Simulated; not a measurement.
Ta$_{2}$N:
```
Ta2N
1.0
    5.31421     0.00000     0.00000
   -2.65711     4.60224     0.00000
    0.00000     0.00000     4.95576
Ta N
6 3
Direct
  0.66711   0.66711   0.75283
  0.33289   0.33289   0.24717
  0.33289   0.00000   0.75283
  0.66711   0.00000   0.24717
  0.00000   0.33289   0.75283
  0.00000   0.66711   0.24717
  0.66667   0.33333   0.50000
  0.33333   0.66667   0.50000
  0.00000   0.00000   0.00000
```

Relaxed with PBE.

Which orbitals make up the states near the Fermi level in DFT-PBE with PAW potentials?

Within 0.5 eV of the Fermi level: Ta 5d 87 %, N 2p 6 %. Projections are on Löwdin-orthogonalised atomic valence shells; empty p or d shells of many metals are not among them.

Tabulate the density of states.

States/eV per cell of 9 atoms, in 0.25 eV bins, energy from the Fermi level.

```
E (eV)  total  Ta 5d  N 2p  Ta 6s
------  -----  -----  ----  -----
-7.85    5.95   1.73  3.08   0.88
-7.60    5.76   1.56  3.06   0.86
-7.35    3.83   1.08  2.06   0.51
-7.10    4.74   1.36  2.64   0.52
-6.85    5.91   1.76  3.50   0.44
-6.60    6.33   2.00  3.88   0.26
-6.35    8.06   2.53  5.10   0.19
-6.10    8.29   2.34  5.47   0.21
-5.85    4.93   1.28  3.40   0.08
-5.60    5.98   1.38  4.29   0.07
-5.35    2.01   0.42  1.43   0.06
-5.10    0.28   0.12  0.06   0.08
-4.85    0.43   0.19  0.08   0.13
-4.60    0.63   0.30  0.10   0.19
-4.35    1.02   0.55  0.14   0.29
-4.10    2.34   1.59  0.22   0.47
-3.85    3.27   2.57  0.21   0.41
-3.60    3.90   3.10  0.23   0.48
-3.35    4.83   3.80  0.29   0.59
-3.10    5.77   4.54  0.34   0.70
-2.85    8.78   7.13  0.43   0.87
-2.60    6.92   5.73  0.31   0.58
-2.35    4.82   3.98  0.23   0.38
-2.10    5.60   4.68  0.32   0.37
-1.85    9.23   7.76  0.51   0.48
-1.60    6.19   5.11  0.40   0.40
-1.35    5.26   4.38  0.38   0.27
-1.10    4.06   3.43  0.30   0.17
-0.85    2.48   2.16  0.15   0.08
-0.60    2.52   2.21  0.12   0.07
-0.35    2.67   2.35  0.10   0.07
-0.10    3.03   2.64  0.12   0.09
0.15     3.45   3.01  0.19   0.07
0.40     5.15   4.45  0.38   0.11
0.65     5.26   4.60  0.36   0.12
0.90     5.24   4.64  0.32   0.12
1.15     5.38   4.80  0.31   0.11
1.40     4.59   4.10  0.26   0.09
1.65     6.27   5.53  0.44   0.11
1.90     5.04   4.41  0.38   0.10
2.15     4.41   3.89  0.32   0.07
2.40     6.91   6.05  0.50   0.11
2.65     7.31   6.26  0.57   0.18
2.90     7.63   6.26  0.68   0.22
3.15     6.36   5.19  0.53   0.20
3.40     7.22   5.84  0.49   0.31
3.65     8.31   6.44  0.69   0.43
3.90     8.53   6.67  0.66   0.40
4.15     8.95   6.63  0.79   0.59
4.40    11.05   8.16  1.08   0.72
```

Space group P-31m. The workflow started from a Materials Project entry (that database holds measured and hypothetical structures alike); the Crystallography Open Database copy checked does not list it. Its standing as an ambient phase is unchecked. The cell was relaxed with PBE under the symmetry of its start; its stability against distortions is not shown here. No spin polarisation was allowed. With an odd number of electrons in the cell and no spin polarisation, the count alone makes it a metal. Spin–orbit coupling is left out wherever it is not named.

Potentials: the earlier of the program's two PAW sets.
